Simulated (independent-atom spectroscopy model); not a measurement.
Simulated without chemical shifts from Dirac-Slater cross sections, dipole angular factors and TPP-2M paths; analyser transmission is flat. The TPP-2M gap parameter is set to 0, which shortens the paths if the solid is an insulator. At this photon energy non-dipole terms are ignored and TPP-2M is extrapolated. Listed are full shells bound by more than 14 eV, with kinetic energy above 150 eV and area above 1 % of the strongest (a doublet is listed only if both partners pass the cuts on binding and kinetic energy, and then whole if its stronger partner passes 1 %); Auger lines and the 2s levels of N, O and F are left out, and shallow levels are bands in real solids. Conditions: photon energy 5414.7 eV, 90° between source and analyser; density 9.406 g/cm³.

Task: Every element of the compound shows at least one peak. Which elements are present, and in what ratio?

```csv
binding energy (eV),relative intensity
23.8,4.0
26.9,3.1
58.9,1.2
59.9,0.67
92.6,6.1
101.0,2.5
119.0,3.3
157.0,6.0
159.3,3.0
162.3,4.9
440.1,29.0
464.0,22.0
532.0,8.9
678.8,28.6
778.1,9.1
793.2,4.8
805.2,14.3
925.1,14.9
939.0,11.5
2580.0,100.0
2688.0,72.1
3177.0,61.5
3696.0,23.0
3999.0,14.4
```

In this model the signal per atom, relative to the largest, is 1.00 for the peak at 2580.0, 0.149 for the peak at 925.1, 0.0297 for the peak at 532.0.

Result: CoBiO₃. Assignments: 23.8 Bi 5d5/2, 26.9 Bi 5d3/2, 58.9 Co 3p3/2, 59.9 Co 3p1/2, 92.6 Bi 5p3/2, 101.0 Co 3s, 119.0 Bi 5p1/2, 157.0 Bi 4f7/2, 159.3 Bi 5s, 162.3 Bi 4f5/2, 440.1 Bi 4d5/2, 464.0 Bi 4d3/2, 532.0 O 1s, 678.8 Bi 4p3/2, 778.1 Co 2p3/2, 793.2 Co 2p1/2, 805.2 Bi 4p1/2, 925.1 Co 2s, 939.0 Bi 4s, 2580.0 Bi 3d5/2, 2688.0 Bi 3d3/2, 3177.0 Bi 3p3/2, 3696.0 Bi 3p1/2, 3999.0 Bi 3s. Intensity over signal per atom gives Bi 100.0/1.00 ≈ 100, Co 14.9/0.149 ≈ 100, O 8.9/0.0297 ≈ 300, in the ratio 1 : 1 : 3.
